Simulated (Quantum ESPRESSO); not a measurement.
**Quadrupole interaction in NaLaS2**

```xyz
4
Lattice="4.2020 0.0000 0.0000 0.0000 4.2020 0.0000 0.0000 0.0000 5.6556" Properties=species:S:1:pos:R:3 pbc="T T T"
Na     0.0000     0.0000     0.0000
La     2.1010     2.1010     2.8278
S      0.0000     0.0000     2.8278
S      2.1010     2.1010     0.0000
```
The cell comes from the Materials Project (a computed structure). It is NaLaS2 in P4/mmm; whether this form has been observed was not checked. Stability against distortions was not tested. The run has no spin polarisation.

Principal values are ordered |Vxx| ≤ |Vyy| ≤ |Vzz|, η = (Vxx − Vyy)/Vzz, and C_Q = eQVzz/h is given by its size. Cores are frozen. Against all-electron runs on small test molecules, this scheme's |Vzz| missed by −3 % on S. La had no test against all-electron runs. Spin–orbit coupling is left out, a limit on La.

Quadrupole moments taken as inputs (sizes, barn, from the tables of PySCF and pymatgen): ²³Na 0.104, ¹³⁹La 0.2, ³³S 0.0678.

What do the calculations give at each independent site (field gradients by the PAW reconstruction of the field gradient on a scalar-relativistic PBE ground state (a modified build of Quantum ESPRESSO, JTH datasets), 30 Ha, k-mesh 5×5×4 through Γ)?


| site | site symmetry | Vzz (10²¹ V/m²) | η_Q | ∣C_Q∣ (MHz) |
|---|---|---|---|---|
| Na (atom 1) | 4/mmm | under 0.2 | – | under 0.49 (²³Na) |
| La (atom 2) | 4/mmm | -13.44 | 0.00 | 65.0 (¹³⁹La) |
| S1 (atom 3) | 4/mmm | -2.78 | 0.00 | 4.55 (³³S) |
| S2 (atom 4) | 4/mmm | -1.66 | 0.00 | 2.72 (³³S) |
